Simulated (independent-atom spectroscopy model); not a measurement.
**X-ray reflectivity of Ru / GaAs**

Calculated: specular X-ray reflectivity by Parratt recursion with Névot-Croce roughness and Henke factors; no beam divergence or background; θ is the grazing angle of incidence, not 2θ. Photon energy 6930.3 eV; layers from the top.

```
layer  density (g/cm³)  thickness (nm)  roughness of its top (nm)
   Ru            10.55            5.49                       0.88
 GaAs             5.32       substrate                       0.67
```

```tsv
θ (°)	log₁₀ R
0.1	-0.02
0.15	-0.03
0.2	-0.04
0.25	-0.05
0.3	-0.07
0.35	-0.11
0.4	-0.27
0.45	-0.40
0.5	-0.54
0.55	-0.69
0.6	-0.85
0.65	-1.04
0.7	-1.24
0.75	-1.47
0.8	-1.72
0.85	-2.00
0.9	-2.32
0.95	-2.70
1	-3.15
1.05	-3.65
1.1	-3.79
1.15	-3.58
1.2	-3.41
1.25	-3.32
1.3	-3.30
1.35	-3.31
1.4	-3.36
1.45	-3.45
1.5	-3.56
1.55	-3.69
1.6	-3.86
1.65	-4.05
1.7	-4.29
1.75	-4.57
1.8	-4.92
1.85	-5.38
1.9	-6.06
1.95	-6.60
2	-6.04
2.05	-5.72
2.1	-5.55
2.15	-5.48
2.2	-5.47
2.25	-5.49
2.3	-5.55
2.35	-5.64
2.4	-5.76
2.45	-5.89
2.5	-6.05
2.55	-6.23
```

The reflectivity stays below one half from 0.45° on. Away from its ends the grid shows 2 minima deeper than 0.02 in log₁₀ R, and log₁₀ R is -6.2 at 2.55°.
